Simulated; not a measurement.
Given:

TiS2:
```cif
data_S2Ti
_chemical_formula_sum 'Ti1 S2'
_space_group_name_H-M_alt 'P 1'
_space_group_IT_number 1
_cell_length_a 3.31477
_cell_length_b 3.31477
_cell_length_c 5.44636
_cell_angle_alpha 90.000
_cell_angle_beta 90.000
_cell_angle_gamma 120.000
loop_
_space_group_symop_operation_xyz
  'x, y, z'
loop_
_atom_site_label
_atom_site_type_symbol
_atom_site_fract_x
_atom_site_fract_y
_atom_site_fract_z
_atom_site_occupancy
Ti1 Ti 0.00000 0.00000 0.00000 1
S1 S 0.33333 0.66667 0.26092 1
S2 S 0.66667 0.33333 0.73908 1
```

This is the LDA-relaxed structure.

Q: All from plane-wave PAW LDA, unless another level is named. Estimate the electronic character.

A: metallic (no gap).

Q: And the density of states at the Fermi level?

A: 0.20 states/eV per atom (mean over ±0.08 eV).

Q: Give the formation energy from the elements (no fitted shifts).

A: -1.40 eV/atom.

Space group P-3m1 (CdI2 type). The cell was relaxed with LDA under the symmetry of its start; phonons on a q-mesh show no instability. No spin polarisation was allowed. A crystal of weakly bound layers computed without a dispersion correction: the cell and the soft elastic constants depend strongly on that. The references are the lowest solids computed at this level, not always the standard phases.

Potentials: the later of the program's two PAW sets.
